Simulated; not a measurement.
CdS (rock salt, space group No. 225), PBE (plane waves, PAW). The conduction-band minimum lies at X, with 3 equivalent valleys. Second derivatives d²E/dk² of the lowest band at one valley (eV·Å²), along Cartesian directions:

| direction | d²E/dk² |
|---|---|
| [100] | 19.45 |
| [010] | 44.50 |
| [001] | 44.50 |
| [110] | 31.98 |
| [101] | 31.98 |
| [011] | 44.47 |

Problem. Find the principal effective masses, the density-of-states mass and the conductivity mass.

Solution. Off-diagonal terms follow from H_xy = H[110] − (H_xx + H_yy)/2, and m*/mₑ = 7.620 eV·Å² over each eigenvalue: 0.17, 0.17, 0.39. One valley's DOS mass (m₁m₂m₃)^(1/3) = 0.23, conductivity mass 3/(Σ 1/mᵢ) = 0.21 mₑ.

Problem. What effective density of states Nc follows at 300 K for parabolic valleys?

Solution. Nc = 2.509e19 × 3 × (0.23)^(3/2) ≈ 8.3e18 cm⁻³.

Problem. With the computed static dielectric constant 39.4 (mean of the diagonal), estimate a hydrogenic donor's binding energy and radius.

Solution. E = 13.606 eV × 0.21/39.4² ≈ 1.8 meV; a = 0.529 Å × ε/m* ≈ 99 Å. Semilocal masses tend to be too small where the gap is.

Problem. With ε∞ = 9.15 and ω_LO = 246 cm⁻¹, what Fröhlich coupling constant follows?

Solution. α = (1/ε∞ − 1/ε0) √(m* × 13.606 eV/ħω_LO) = 0.81.

Space group Fm-3m (rock salt). This is a known high-pressure phase of the composition, computed here at zero pressure and temperature. The PBE relaxation kept the symmetry of its start. At this level the phase is dynamically unstable (imaginary phonons). Scalar-relativistic: spin–orbit coupling is off unless named, which matters more the heavier the elements.

Potentials: the later of the program's two PAW sets.
